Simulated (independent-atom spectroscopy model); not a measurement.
X-ray reflectivity of V / Si

Calculated: specular X-ray reflectivity by Parratt recursion with Névot-Croce roughness and Henke factors; no beam divergence or background; θ is the grazing angle of incidence, not 2θ. Photon energy 6930.3 eV; layers from the top.

```
layer  density (g/cm³)  thickness (nm)  roughness of its top (nm)
    V             5.41            7.15                        0.1
   Si             2.33       substrate                       0.86
```

(θ (°), log₁₀ R): (0.100, -0.03), (0.150, -0.05), (0.200, -0.08), (0.250, -0.13), (0.300, -0.35), (0.350, -0.52), (0.400, -0.70), (0.450, -0.90), (0.500, -1.11), (0.550, -1.35), (0.600, -1.62), (0.650, -1.92), (0.700, -2.25), (0.750, -2.58), (0.800, -2.83), (0.850, -2.90), (0.900, -2.86), (0.950, -2.81), (1.000, -2.79), (1.050, -2.81), (1.100, -2.86), (1.150, -2.94), (1.200, -3.04), (1.250, -3.17), (1.300, -3.31), (1.350, -3.46), (1.400, -3.60), (1.450, -3.70), (1.500, -3.76), (1.550, -3.79), (1.600, -3.80), (1.650, -3.80), (1.700, -3.82), (1.750, -3.84), (1.800, -3.88), (1.850, -3.94), (1.900, -4.00), (1.950, -4.07), (2.000, -4.14), (2.050, -4.20), (2.100, -4.26), (2.150, -4.31), (2.200, -4.35), (2.250, -4.38), (2.300, -4.41), (2.350, -4.44), (2.400, -4.47), (2.450, -4.50), (2.500, -4.54), (2.550, -4.57), (2.600, -4.61), (2.650, -4.65), (2.700, -4.69), (2.750, -4.73), (2.800, -4.76), (2.850, -4.80), (2.900, -4.83), (2.950, -4.86), (3.000, -4.89), (3.050, -4.92)

The reflectivity stays below one half from 0.3° on. Away from its ends the grid shows 1 minimum deeper than 0.02 in log₁₀ R, and log₁₀ R is -4.9 at 3.05°.
